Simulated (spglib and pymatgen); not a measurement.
Film: CdNi3N, Pm-3m (No. 221), a = b = c = 3.8215 Å, α = β = γ = 90.00°.

Substrate: Si, Fd-3m, origin choice 1 (No. 227), a = b = c = 5.4437 Å, α = β = γ = 90.00°; face (001).

Find a small coincidence cell for low-index faces of CdNi3N on Si (001), and its misfit.

Several could match; the one computed here: lattice matching after Zur and McGill, cells up to 250 Å², about 3 % in length and 1 % in angle, strain as put on the film; geometry alone, chemistry at the interface ignored.

```json
[
 {"film face": "(001)", "film meshes": "1", "substrate meshes": "1", "area (Å²)": "14.8", "side 1 (Å)": "3.85", "side 2 (Å)": "3.85", "angle (°)": "90.0", "strain 1 (%)": "+0.7", "strain 2 (%)": "+0.7"},
 {"film face": "(110)", "film meshes": "5", "substrate meshes": "7", "area (Å²)": "103.7", "side 1 (Å)": "3.85", "side 2 (Å)": "26.94", "angle (°)": "90.0", "strain 1 (%)": "+0.7", "strain 2 (%)": "-0.3"},
 {"film face": "(111)", "film meshes": "3", "substrate meshes": "5", "area (Å²)": "74.1", "side 1 (Å)": "5.44", "side 2 (Å)": "13.88", "angle (°)": "78.7", "strain 1 (%)": "+0.7", "strain 2 (%)": "-2.9"},
 {"film face": "(211)", "film meshes": "4", "substrate meshes": "10", "area (Å²)": "148.2", "side 1 (Å)": "5.44", "side 2 (Å)": "27.22", "angle (°)": "90.0", "strain 1 (%)": "+0.7", "strain 2 (%)": "+2.8"}
]
```

Si: Structure: Materials Project mp-149, relaxed with DFT.

Structure: Materials Project mp-1017554, relaxed with DFT. (spglib and pymatgen; tolerance 0.01 Å.)
